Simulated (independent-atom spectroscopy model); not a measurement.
## Angle-resolved photoemission from 0.61 nm InSb on InP

Simulated: angle-resolved photoelectron peak ratio of a uniform film on a substrate, with effective attenuation lengths from TPP-2M inelastic mean free paths (nominal band gaps) corrected for elastic scattering by the single-scattering albedo, Dirac-Hartree-Slater cross sections, magic-angle geometry in the dipole approximation. Angles are from the surface normal. Film InSb (5.35 g/cm³) on InP (4.81 g/cm³), photon energy 9251.7 eV, peaks Sb 2p3/2 (film) and P 1s (substrate).

Attenuation lengths: 8.58 nm for the film peak in the film, 11.5 nm for the substrate peak in the film and 10.6 nm in the substrate.

The ratio is R = R∞·[1 − exp(−d/(L_f cos θ))]/exp(−d/(L_s cos θ)), with L_f and L_s the first two lengths and R∞ = 3.042 the ratio of the bulk signals, which holds the third.

```
emission angle (°)  film/substrate ratio
                 0                 0.220
                10                 0.224
                20                 0.235
                30                 0.255
                40                 0.289
                45                 0.314
                50                 0.346
                55                 0.389
```
